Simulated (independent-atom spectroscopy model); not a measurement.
## Data sheet for GeSb₄Te₇ from an independent-atom model

Density 6.146 g/cm³ (from a DFT-relaxed cell); formula mass 1450 g/mol; mass fractions Ge 5.0 %, Sb 33.5 %, Te 61.5 %.

**Photoelectron survey.** Simulated without chemical shifts from Dirac-Slater cross sections, dipole angular factors and TPP-2M paths; analyser transmission is flat. The TPP-2M gap parameter is set to 0, which shortens the paths if the solid is an insulator. At this photon energy non-dipole terms are ignored and TPP-2M is extrapolated. Listed are full shells bound by more than 14 eV, with kinetic energy above 150 eV and area above 1 % of the strongest (a doublet is listed only if both partners pass the cuts on binding and kinetic energy, and then whole if its stronger partner passes 1 %); Auger lines and the 2s levels of N, O and F are left out, and shallow levels are bands in real solids.

Conditions: photon energy 5414.7 eV, 54.7° between source and analyser.

Peaks as binding energy (eV) (assignment, relative intensity): 32.1 (Sb 4d5/2, 1.6), 33.3 (Sb 4d3/2, 1.1), 40.4 (Te 4d5/2, 3.3), 41.9 (Te 4d3/2, 2.4), 95.6 (Sb 4p, 7.6), 103.3 (Te 4p, 14.6), 153.2 (Sb 4s, 3.3), 169.4 (Te 4s, 6.1), 528.2 (Sb 3d5/2, 10.3), 537.5 (Sb 3d3/2, 7.4), 573.0 (Te 3d5/2, 20.3), 583.4 (Te 3d3/2, 14.5), 766.4 (Sb 3p3/2, 24.1), 812.7 (Sb 3p1/2, 13.3), 820.8 (Te 3p3/2, 44.9), 870.8 (Te 3p1/2, 24.7), 940.0 (Sb 3s, 13.4), 1006.0 (Te 3s, 24.4), 1217.0 (Ge 2p3/2, 5.3), 1248.1 (Ge 2p1/2, 2.8), 1414.6 (Ge 2s, 5.0), 4132.0 (Sb 2p3/2, 60.8), 4341.0 (Te 2p3/2, 100.0), 4380.0 (Sb 2p1/2, 28.8), 4612.0 (Te 2p1/2, 44.8), 4698.0 (Sb 2s, 14.1), 4939.0 (Te 2s, 19.0).

**Electron mean free paths.** Computed with TPP-2M (inelastic) and free-atom Dirac partial waves (elastic, transport); the effective attenuation length for overlayers is L = λ(1 − 0.738 ω) with albedo ω = λ/(λ + λ_tr). The TPP-2M gap parameter is set to 0, which shortens the paths if the solid is an insulator. Both formulas are extrapolated above 2 keV.

TPP-2M valence count per formula unit: 66; free-electron plasmon energy 15.2 eV.

| energy (eV) | inelastic λ (nm) | elastic (nm) | transport (nm) | albedo | attenuation length (nm) |
| --- | --- | --- | --- | --- | --- |
| 100 | 0.547 | 0.704 | 1.23 | 0.308 | 0.422 |
| 200 | 0.751 | 0.651 | 1.73 | 0.303 | 0.583 |
| 700 | 1.72 | 1.02 | 4.01 | 0.300 | 1.34 |
| 701 | 1.72 | 1.02 | 4.01 | 0.300 | 1.34 |
| 1200 | 2.57 | 1.32 | 7.23 | 0.262 | 2.08 |
| 3000 | 5.33 | 2.14 | 23.2 | 0.187 | 4.59 |
| 8000 | 12.0 | 3.80 | 95.6 | 0.112 | 11.0 |
| 8350 | 12.5 | 3.90 | 102 | 0.109 | 11.5 |

**Electron-excited X-ray lines.** Simulated for a thin foil from relativistic binary-encounter-Bethe cross sections with tabulated yields, Coster-Kronig feeding and branching; no absorption or detector response. Only a fixed set of main lines is modelled (Kα, Kβ; from Sc Lℓ, Lη, Lα, Lβ1-4,6,15, Lγ1-3; from Gd Mα and Mβ, which are rough), and Siegbahn partners within 80 eV are merged at their weighted mean. Lines under 0.5 % are left out.

Conditions: 120 keV beam, spectrum up to 40 keV.

| energy (keV) | assignment | relative intensity |
| --- | --- | --- |
| 1.037 | Ge Lℓ | 0.80 |
| 1.188 | Ge Lα1,2 | 16.4 |
| 1.219 | Ge Lβ1 | 6.9 |
| 1.291 | Ge Lβ3,4 | 0.90 |
| 3.188 | Sb Lℓ | 2.5 |
| 3.335 | Te Lℓ | 3.8 |
| 3.437 | Sb Lη | 0.83 |
| 3.604 | Sb Lα1,2 | 66.3 |
| 3.606 | Te Lη | 1.3 |
| 3.768 | Te Lα1,2 | 100.0 |
| 3.844 | Sb Lβ1 | 28.9 |
| 3.915 | Sb Lβ3,4 | 11.1 |
| 3.980 | Sb Lβ6 | 0.51 |
| 4.029 | Te Lβ1 | 45.0 |
| 4.101 | Sb Lβ2,15 | 8.4 |
| 4.101 | Te Lβ3,4 | 18.4 |
| 4.173 | Te Lβ6 | 0.79 |
| 4.302 | Te Lβ2,15 | 13.3 |
| 4.349 | Sb Lγ1 | 3.7 |
| 4.572 | Te Lγ1 | 6.1 |
| 4.600 | Sb Lγ2,3 | 2.2 |
| 4.829 | Te Lγ2,3 | 3.8 |
| 9.876 | Ge Kα1,2 | 12.3 |
| 10.980 | Ge Kβ1,3 | 1.8 |
| 26.111 | Sb Kα2 | 4.5 |
| 26.359 | Sb Kα1 | 8.5 |
| 27.202 | Te Kα2 | 7.4 |
| 27.472 | Te Kα1 | 13.7 |
| 29.710 | Sb Kβ1,3 | 2.4 |
| 30.978 | Te Kβ1,3 | 3.9 |
| 31.704 | Te Kβ2 | 0.77 |

**X-ray optical constants.** Computed refractive index n = 1 − δ + iβ (Henke tables, independent atoms, no near-edge structure). The attenuation length counts photoabsorption alone, and no critical angle is given where β exceeds 0.3 δ.

```tsv
hν (eV)	δ	β	attenuation length (μm)	critical angle (°)
183.3	1.093e-02	2.643e-03	0.204	8.47
277	4.575e-03	1.864e-03	0.191	–
1486.7	4.191e-04	1.508e-04	0.440	–
2130	2.115e-04	4.460e-05	1.04	1.18
3890	5.804e-05	5.271e-06	4.81	0.617
4240	4.504e-05	6.512e-06	3.57	0.544
6930.3	2.166e-05	3.317e-06	4.29	0.377
14800	4.790e-06	2.159e-07	30.9	0.177
22162.9	2.109e-06	4.718e-08	94.4	0.118
```

The total electron density is 1.53 per Å³.
